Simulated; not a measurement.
Y2F2N:
```yaml
crystal:
  lattice:
    - [3.46342, 0.00000, 0.00000]
    - [-1.73171, 2.99941, 0.00000]
    - [0.00000, 0.00000, 37.00000]
  atoms:
    - { symbol: F, position: [0.33333, 0.66667, 0.43023] }
    - { symbol: Y, position: [0.66667, 0.33333, 0.46403] }
    - { symbol: N, position: [0.00000, 0.00000, 0.50000] }
    - { symbol: Y, position: [0.33333, 0.66667, 0.53597] }
    - { symbol: F, position: [0.66667, 0.33333, 0.56977] }
```
The layer is periodic in x and y and isolated along z.

Relaxed with PBE.

Question: All from DFT-PBE with PAW potentials, unless another level is named. Give the electronic character.

Answer: metallic.

Question: Give the work function.

Answer: 3.10 eV.

Question: Next, the gap with spin–orbit coupling?

Answer: none.

Space group P-3m1 (M2XT2 MXene (fcc sites)-type). The layer was typed in or built on a layer type; whether it exists free-standing was not checked. Symmetry was held in the PBE relaxation; whether a distortion lowers the energy is not shown. The workflow began spin-polarised and lost its moments. Spin–orbit coupling is left out wherever it is not named.

Potentials: the later of the program's two PAW sets.
